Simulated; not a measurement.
Settings compared: InHgSe2I

Run with:

```bash
dft run input.yaml --threads 1 --pin off --max-ram 2560MiB --backend cpu --events-out ev --progress --plain --runs-dir out
```

The input file (plane waves):

```yaml
crystal:
  lattice:
    - [0.0, 4.121325, 0.0]
    - [6.714358, -2.060663, 0.0]
    - [0.153911, 0.0, -10.019972]
  atoms:
    - { symbol: In, position: [0.28679, 0.57358, 0.31286] }
    - { symbol: In, position: [0.71321, 0.42642, 0.68714] }
    - { symbol: Hg, position: [0.0, 0.0, 0.5] }
    - { symbol: Hg, position: [0.0, 0.0, 0.0] }
    - { symbol: I, position: [0.36088, 0.72176, 0.9234] }
    - { symbol: I, position: [0.63912, 0.27824, 0.0766] }
    - { symbol: Se, position: [0.92128, 0.84256, 0.25835] }
    - { symbol: Se, position: [0.07872, 0.15744, 0.74165] }
    - { symbol: Se, position: [0.35803, 0.71606, 0.55798] }
    - { symbol: Se, position: [0.64197, 0.28394, 0.44202] }
  symmetry: { tolerance: 0.0003 }
kpoints:
  mp_grid: { grid: [5, 5, 2], shift: [0, 0, 0] }
magnetization:
  spin_polarized: false
scf:
  occupations: { method: fermi_dirac }
hamiltonian:
  pseudopotentials: { kind: paw }
  xc: r2scan
basis:
  ecutwfc: 500
output:
  forces: true
  stress: true
  eigenvalues: true
```

Origin of the cell: a known structure type with other elements, at an estimated volume, so it need not be a known compound.

The smearing width isn't typed, so it takes its default of 0.1 eV.

Output of this run (shortened):

```
Pseudopotentials: kind: paw
Pseudopotential: In, paw, valence charge 13, recommended cutoff 500 eV (meta_gga), In.paw
Pseudopotential: Hg, paw, valence charge 20, recommended cutoff 500 eV (meta_gga), Hg.paw
Pseudopotential: I, paw, valence charge 17, recommended cutoff 500 eV (meta_gga), I.paw
Pseudopotential: Se, paw, valence charge 16, recommended cutoff 500 eV (meta_gga), Se.paw
Functional definition: r2SCAN
  exchange = r2scan_x(k0 = k0, k1 = k1, a1 = a1)
  correlation = r2scan_c
Crystal: 10 atoms, lattice volume = 277.273 Å³
Basis set: ecut = 500 eV, 7073 PW (Γ), exchange–correlation on 128×216×300 points (64 copies of the dense FFT grid, shifted against one another)
Bands: 99, of which v1, the nominal top of the filled ones, is band 82 counted from 1 (81 counted from 0)
[… 15 lines left out …]
Initial density: superposition of atomic densities (neutral atoms: chi_scale 0, normalization atom), corrected by the library's trained network
Functional: x = r2scan, c = r2scan; τ floored in thin density (d = 2e-4 eV/Å³)
SCF iter   1: F=—  HF=-75850.383075 eV  Δρ=7.43e-3  dr2=1.76e-1  dr2_τ=5.33e-2  defer=81
SCF iter   2: F=—  HF=-75850.410791 eV  Δρ=3.24e-3  dr2=3.31e-2  dr2_τ=3.41e-3  defer=118
SCF iter   3: F=—  HF=-75850.396723 eV  Δρ=6.26e-4  dr2=1.77e-3  dr2_τ=8.82e-5  defer=118
SCF iter   4: F=—  HF=-75850.396098 eV  Δρ=1.72e-4  dr2=1.06e-4  dr2_τ=5.15e-6  defer=118
SCF iter   5: F=—  HF=-75850.396083 eV  Δρ=5.02e-5  dr2=1.63e-5  dr2_τ=5.29e-7  defer=118
SCF iter   6: F=—  HF=-75850.395851 eV  Δρ=1.40e-5  dr2=8.72e-7  dr2_τ=2.70e-8  defer=118
SCF iter   7: F=-75850.395851 eV  HF=-75850.395851 eV  Δρ=4.33e-6  dr2=5.62e-8  dr2_τ=4.18e-9
SCF 1 converged in 7 iterations: F = -75850.395851 eV  dr2 = 5.62e-8
SCF converged after 7 iterations
Free energy (F): -75850.395851 eV
Harris-Foulkes:  -75850.395851 eV  (|F-HF|=1.50e-9)
Internal energy: -75850.307307 eV  (E = F + TS)
E sigma→0 (E₀):  -75850.351579 eV
Entropy (-TS):   -0.088544 eV (-8.854 meV/atom)
Fermi energy:    8.659985 eV
--- Per-component energies (eV) ---
  E_band       = -3354.164250
  E_kinetic    = 2542.239284
  E_local      = -22678.327430  (includes V_loc(G=0)·N_el)
  E_nonlocal   = -1674.310000
  E_hartree    = 10714.745066
  E_xc         = -1449.319129
  E_vxc        = -1488.211426  (∫ρ·V_xc dr)
  E_paw        = -45691.297863  (= ΣΔE_a)
  E_vpaw       = -1575.451837  (= ΣTr[D̂ρ^β])
  E_aug_tail   = -0.000099  (compensation charges beyond the density's cutoff)
  E_vtau       = 90.416442  (kinetic-family band-sum trace: ∫τ·v_τ [+ j·A + Jᵃ·Aᵃ] dr)
  E_ewald      = -17608.757398
  E_core_change = -5.279739  (= ΣΔE_core)
  E_smearing   = -0.088544  (= −TS)
  Σ components = -75850.395851   (vs F -75850.395851, Δ=0.00e0)
--- Forces (eV/Å), atoms counted from 1 ---
  atom   1  In    -0.046522     0.000000    -0.486972
[… 4 lines left out …]
  atom   6  I      0.679256    -0.000000    -0.250090
  atom   7  Se    -0.926342     0.000000     0.216257
  atom   8  Se     0.926342    -0.000000    -0.216257
  atom   9  Se    -0.553858     0.000000    -0.964125
  atom  10  Se     0.553858    -0.000000     0.964125
  max |Σ_I F_I| component: 0.00e0 eV/Å
--- Stress (GPa, compression-positive) ---
        0.795417      -0.000000      -1.593401
       -0.000000       0.206436       0.000000
       -1.593400       0.000000       2.841930
  P = ⅓ Tr σ = 1.2813 GPa (12.813 kbar)
```

The same input was run again with these changes:

1. `scf.algorithm` default → density_mixing; `basis.xc_grid` default → 1
2. `scf.mixing.preconditioner` default → kerker_dos; `hamiltonian.xc` r2scan → pbesol
3. `scf.convergence.dr2_threshold` default → 1.0e-09; `scf.mixing.algorithm` default → anderson; `scf.mixing.beta` default → 0.1; `hamiltonian.pseudopotentials` { kind: paw } → { kind: nc, accuracy: standard }
4. `scf.occupations` { method: fermi_dirac } → { method: fixed }; `scf.max_iter` default → 100

| run | end | SCF iterations | P (GPa) | max force component (eV/Å) | moment (μB) | ΔE(σ→0) (meV/atom) |
| --- | --- | --- | --- | --- | --- | --- |
| base | converged | 7 | 1.28 | 0.964 | – | 0 |
| 1 | converged | 7 | 1.28 | 0.965 | – | -0.39 |
| 2 | converged | 8 | -0.48 | 0.845 | – | – |
| 3 | converged | 27 | -1.54 | 1.171 | – | – |
| 4 | converged | 8 | 1.34 | 1.070 | – | 5.04 |

Energies are compared only where functional, datasets, charge and starting cell are the same.

Not properties of the system: run 4 (fixed occupations whatever the gap).

Caveats of the base run: no spin-orbit coupling, though heavy elements are present; the k mesh is coarse if the cell is a metal.

Run 3: the cutoff lies below the datasets' advice; the norm-conserving files were made for PBE, not for this functional.

The base run took 42 s of wall time on 1 CPU thread(s) of a shared host, from the program's own first density.
